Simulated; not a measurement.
Y2NS2:
```xyz
5
Lattice="3.7173 0.0000 0.0000 -1.8587 3.2193 0.0000 0.0000 0.0000 38.0000" Properties=species:S:1:pos:R:3 pbc="T T F"
S      0.0000     2.1462    16.0780
Y      1.8587     1.0731    17.6101
N      0.0000     0.0000    19.0000
Y      0.0000     2.1462    20.3899
S      1.8587     1.0731    21.9220
```
The layer is periodic in x and y and isolated along z.

Relaxed with r²SCAN+D4.

### Question
All from DFT-r²SCAN+D4 with PAW potentials, unless another level is named. Give the electronic character.

### Answer
metallic.

### Question
What about the gap with spin–orbit coupling?

### Answer
none.

### Question
Next, the work function?

### Answer
7.54 eV.

Space group P-3m1 (M2XT2 MXene (fcc sites)-type). The layer was typed in or built on a layer type; whether it exists free-standing was not checked. The r²SCAN+D4 relaxation kept the symmetry of its start; whether a distortion lowers the energy is not shown. The workflow began spin-polarised and lost its moments. Scalar-relativistic: spin–orbit coupling is off unless named, which matters more the heavier the elements.

Potentials: the later of the program's two PAW sets.
